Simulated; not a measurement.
Simulated powder pattern, Cu Kα1, λ = 1.54056 Å (kinematic, ideal powder, no thermal factors, no anomalous dispersion; the 30 strongest lines at most, above 1 %, up to 2θ = 90°):

```csv
2θ (°),d (Å),I/Imax (%)
23.30,3.815,5.3
26.97,3.303,100
38.51,2.336,77
45.50,1.992,2.5
47.64,1.907,28
55.59,1.652,13
61.09,1.516,1.1
62.85,1.477,36
69.66,1.349,26
82.53,1.168,8.4
88.78,1.101,18
```

The pattern belongs to a structure relaxed with plane-wave PAW PBEsol.

The compound is SrTe.

Give the crystal system and the lattice parameters.

cubic, Fm-3m; a = 6.607 Å.

The cell was relaxed with PBEsol under the symmetry of its start. Spin–orbit coupling is left out wherever it is not named.

Potentials: the later of the program's two PAW sets.
